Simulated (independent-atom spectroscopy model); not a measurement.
# Li₇Mn₅O₁₂: electron-excited X-ray lines

Material: Li₇Mn₅O₁₂, density 4.134 g/cm³ (from a DFT-relaxed cell). Calculated thin-foil intensities (RBEB ionisation, xraylib yields and rates) for an ideal detector. Only a fixed set of main lines is modelled (Kα, Kβ; from Sc Lℓ, Lη, Lα, Lβ1-4,6,15, Lγ1-3; from Gd Mα and Mβ, which are rough), and Siegbahn partners within 80 eV are merged at their weighted mean. Lines under 0.5 % are left out.

Conditions: 60 keV beam, spectrum up to 20 keV.

```
energy (keV)  assignment  relative intensity
       0.525     O Kα1,2               100.0
       0.556       Mn Lℓ                 7.0
       0.568       Mn Lη                 2.0
       0.637    Mn Lα1,2                52.1
       0.648      Mn Lβ1                16.1
       0.720    Mn Lβ3,4                 3.2
       5.895    Mn Kα1,2                64.8
       6.490    Mn Kβ1,3                 8.7
```

Q: How do the shares of the listed intensity compare with the atomic fractions?

A: Mn: 60.6 % of the intensity, 20.8 % of the atoms; O: 39.4 % of the intensity, 50.0 % of the atoms. Ionisation cross sections and fluorescence yields differ from line to line. No peak is listed for Li (not excited, outside the range or under the cut).
